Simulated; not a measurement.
## How far is this SrTiC from the hull?

The calculation used DFT PBE, scalar-relativistic, plane waves, PAW. All cells share a 420 eV cutoff and Γ-centred k meshes spaced at most about 0.3 Å⁻¹ (about 0.25 or finer for metals, 2π included). No spin polarisation.

Formation energies are uncorrected and refer to the elements' standard structures at the same level.

These are static total energies at zero pressure. The reference form of C is held partly by dispersion forces, which this level lacks.

The competitors are the elements and 6 reference phases of this chemical system (from databases or known types: SrC2, SrC6, Ti2C, Ti3C2, Ti8C5, TiC), relaxed at the same level; other known phases may be missing.

The candidate was reached from: random cell.

```cif
data_structure
_symmetry_space_group_name_H-M 'P 1'
_symmetry_Int_Tables_number 1
_cell_length_a 3.1032
_cell_length_b 3.1032
_cell_length_c 5.5992
_cell_angle_alpha 90.000
_cell_angle_beta 90.000
_cell_angle_gamma 90.000
_cell_volume 53.92
loop_
_atom_site_label
_atom_site_type_symbol
_atom_site_fract_x
_atom_site_fract_y
_atom_site_fract_z
_atom_site_occupancy
Sr1 Sr 0.50000 0.50000 0.00000 1
Ti1 Ti 0.00000 0.00000 0.50000 1
C1 C 0.50000 0.50000 0.50000 1
```

Task: Where does it stand against these competitors?

Result: Not stable. Its formation energy is 0.081 eV/atom. The lowest competing mixture at this composition is this:

| phase | space group | source | share of atoms | ΔE_f (eV/atom) |
| --- | --- | --- | --- | --- |
| Sr | - | element | 0.3333 | 0.000 |
| TiC | Fm-3m (No. 225) | textbook type | 0.6667 | -0.831 |

The mixture lies at -0.554 eV/atom, and the candidate lies 0.64 eV/atom above it (0.63 eV/atom from unrounded values). The candidate matches no cell in the subsets of the Crystallography Open Database and the Materials Project at hand. A phase this far over the hull is unlikely to be made.
